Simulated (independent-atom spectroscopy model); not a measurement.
Angle-resolved photoemission from 0.44 nm TiO₂ on SiC

Calculated: angle-resolved photoelectron peak ratio of a uniform film on a substrate, with effective attenuation lengths from TPP-2M inelastic mean free paths (nominal band gaps) corrected for elastic scattering by the single-scattering albedo, Dirac-Hartree-Slater cross sections, magic-angle geometry in the dipole approximation. Angles are from the surface normal. Film TiO₂ (3.74 g/cm³) on SiC (3.21 g/cm³), photon energy 1486.7 eV, peaks O 1s (film) and C 1s (substrate).

Attenuation lengths: 1.81 nm for the film peak in the film, 2.21 nm for the substrate peak in the film and 2.32 nm in the substrate.

The ratio is R = R∞·[1 − exp(−d/(L_f cos θ))]/exp(−d/(L_s cos θ)), with L_f and L_s the first two lengths and R∞ = 2.685 the ratio of the bulk signals, which holds the third.

| emission angle (°) | film/substrate ratio |
| --- | --- |
| 0 | 0.707 |
| 10 | 0.718 |
| 20 | 0.756 |
| 30 | 0.826 |
| 40 | 0.946 |
| 45 | 1.03 |
| 50 | 1.15 |
| 55 | 1.31 |
